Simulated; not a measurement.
Input:

SbPt:
```yaml
crystal:
  lattice:
    - [3.37352, 0.00000, 0.00000]
    - [0.00000, 3.37352, 0.00000]
    - [0.00000, 0.00000, 3.37352]
  atoms:
    - { symbol: Pt, position: [0.00000, 0.00000, 0.00000] }
    - { symbol: Sb, position: [0.50000, 0.50000, 0.50000] }
```

This is the PBEsol-relaxed structure.

Problem. All from DFT-PBEsol with PAW potentials, unless another level is named. Predict the highest zone-centre frequency.

Solution. 42 cm⁻¹.

Problem. Predict the bulk modulus (Birch–Murnaghan fit).

Solution. 146 GPa.

Problem. And the elastic constants (relaxed ions, GPa)?

Solution. C11 = 144, C12 = 147, C44 = 27.9.

Space group Pm-3m (CsCl type). A made-up cell: these elements were put on the sites of a structure type; neither database checked (COD, Materials Project) lists it. COD files the formula under space group No. 194. Its standing as an ambient phase is unchecked. The cell was relaxed with PBEsol under the symmetry of its start. At this level the phase is mechanically unstable. The run is not spin-polarised. As this level gives no gap, shear constants depend on the k-mesh and smearing (Fermi–Dirac, 0.1 eV here). As this level gives no gap, phonon frequencies hold no LO–TO term and depend on the k-mesh and smearing (Fermi–Dirac, 0.1 eV here). Spin–orbit coupling is left out wherever it is not named.

Potentials: the earlier of the program's two PAW sets. The files were generated under PBE; for other functionals the program regenerates the frozen cores, and for LDA and PBEsol the local potential too.
